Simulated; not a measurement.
Data:

MnCd4Te5:
```cif
data_Cd4MnTe5
_chemical_formula_sum 'Mn1 Cd4 Te5'
_space_group_name_H-M_alt 'P 1'
_space_group_IT_number 1
_cell_length_a 7.97293
_cell_length_b 7.97293
_cell_length_c 7.97293
_cell_angle_alpha 99.597
_cell_angle_beta 99.597
_cell_angle_gamma 131.804
loop_
_space_group_symop_operation_xyz
  'x, y, z'
loop_
_atom_site_label
_atom_site_type_symbol
_atom_site_fract_x
_atom_site_fract_y
_atom_site_fract_z
_atom_site_occupancy
Mn1 Mn 0.25000 0.75000 0.50000 1
Cd1 Cd 0.04764 0.14895 0.69783 1
Cd2 Cd 0.65019 0.95236 0.10131 1
Cd3 Cd 0.45112 0.34981 0.30217 1
Cd4 Cd 0.85105 0.54888 0.89869 1
Te1 Te 0.10489 0.31304 0.40194 1
Te2 Te 0.29705 0.89511 0.20814 1
Te3 Te 0.91109 0.70295 0.59806 1
Te4 Te 0.68696 0.08891 0.79186 1
Te5 Te 0.50000 0.50000 0.00000 1
```
The run is spin-polarised, in the one order tried: ferromagnetic.

This is the r²SCAN-relaxed structure.

All from DFT-r²SCAN with PAW potentials, unless another level is named. Estimate the Bader charges.

Mn +0.99, Cd +0.62, Te -0.71 to -0.62 e.

Space group I-4. The first step of the workflow began from a Materials Project structure, measured or hypothetical; the Crystallography Open Database copy checked does not list it. Its standing as an ambient phase is unchecked. The r²SCAN relaxation kept the symmetry of its start; its stability against distortions is not shown here. Magnetic state: ferromagnetic, the only order run, not a proven ground state. The cell computed holds one magnetic atom, so no antiferromagnetic order was within reach. Other orbital occupations within this spin state were not tried. No Hubbard U is applied. Scalar-relativistic: spin–orbit coupling is off unless named, which matters more the heavier the elements.

Potentials: the later of the program's two PAW sets.
